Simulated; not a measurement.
Given:

Ge₃N₄:
```
CELL_PARAMETERS angstrom
      8.04336     0.00000     0.00000
     -4.02168     6.96575     0.00000
      0.00000     0.00000     3.08024
ATOMIC_POSITIONS crystal
  Ge 0.82872 0.23500 0.75000
  Ge 0.17128 0.76500 0.25000
  Ge 0.59371 0.82872 0.25000
  Ge 0.40629 0.17128 0.75000
  Ge 0.76500 0.59371 0.75000
  Ge 0.23500 0.40629 0.25000
  N  0.66667 0.33333 0.75000
  N  0.33333 0.66667 0.25000
  N  0.66940 0.97225 0.75000
  N  0.33060 0.02775 0.25000
  N  0.69716 0.66940 0.25000
  N  0.30284 0.33060 0.75000
  N  0.02775 0.69716 0.75000
  N  0.97225 0.30284 0.25000
```

This is the r²SCAN-relaxed structure.

Question: All from DFT-r²SCAN with PAW potentials, unless another level is named. Predict the highest zone-centre frequency (without LO–TO term).

Answer: 916 cm^-1.

Question: Predict the Young's modulus.

Answer: 230 GPa.

Question: And the zero-point energy?

Answer: 88.5 meV/atom.

Question: Give the vibrational entropy at 300 K.

Answer: 15.1 J/(K·mol of atoms).

Space group P6_3/m. The cell was relaxed with r²SCAN under the symmetry of its start; phonons on a q-mesh show no instability.

Potentials: the later of the program's two PAW sets.
